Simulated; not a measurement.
Formation energies at 0 K from the unnamed program at the PBE level (PAW), against the elements in the same set-up, with no fitted corrections:

```tsv
phase	ΔH_f (eV/atom)
Ni3Se2, R32 (Ni on 9d, Se on 6c)	-0.262
NiSe, R3m (Ni on 9b, Se on 9b)	-0.283
NiSe2, Pa-3 (Ni on 4b, Se on 8c)	-0.231
```

### Question
Is Ni3Se4, Fd-3m (Ni on 8a, Ni on 16d, Se on 32e) stable against these phases and the elements? Estimate its formation energy too.

### Answer
Its ΔH_f is -0.306 eV/atom. The lowest competing mixture is 0.57 NiSe + 0.43 NiSe2 (fractions of atoms) at -0.261 eV/atom, so it lies 45 meV/atom below it and is stable within this set. The full set behind this holds at least three quarters of the ordered compounds of these elements in the selection from the Crystallography Open Database that was checked; others could change the result.

Standing as an ambient phase not checked: Ni3Se4, Fd-3m (Ni on 8a, Ni on 16d, Se on 32e); Ni3Se2, R32 (Ni on 9d, Se on 6c); NiSe, R3m (Ni on 9b, Se on 9b); NiSe2, Pa-3 (Ni on 4b, Se on 8c). Began spin-polarised and lost the moments: NiSe2, Pa-3 (Ni on 4b, Se on 8c). All cells were relaxed under the symmetry of their starts (and spin orders); stability against distortions was not tested throughout. Rows with no word on spin ran without spin polarisation. Spin–orbit coupling is left out wherever it is not named.

Potentials: the earlier of the program's two PAW sets.

Formation energies count from the lowest solids of the elements computed at the same level, not from gases.
